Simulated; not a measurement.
With PBE+D3(BJ) (plane waves, PAW), Tl in the dhcp (α-La type) structure (P6_3/mmc) relaxes to a = 3.469 Å, c = 11.275 Å. Tl on 2a has 12 nearest neighbours from 3.46 Å (cuboctahedral); Tl on 2c has 12 nearest neighbours from 3.46 Å (anticuboctahedral).

Electronic character: metallic (no gap).

The workflow started from a Materials Project entry (that database holds measured and hypothetical structures alike). Its sites differ from those of the usual phase in this space group: another stacking or structure type. Symmetry was held in the PBE+D3(BJ) relaxation; its stability against distortions is not shown here. The pairwise dispersion correction was not fitted to metals. Axis ratios of metals converge slowly with the k-mesh, so a and c are less sure than the volume. Scalar-relativistic: spin–orbit coupling is off unless named, which matters more the heavier the elements.

Potentials: the later of the program's two PAW sets.
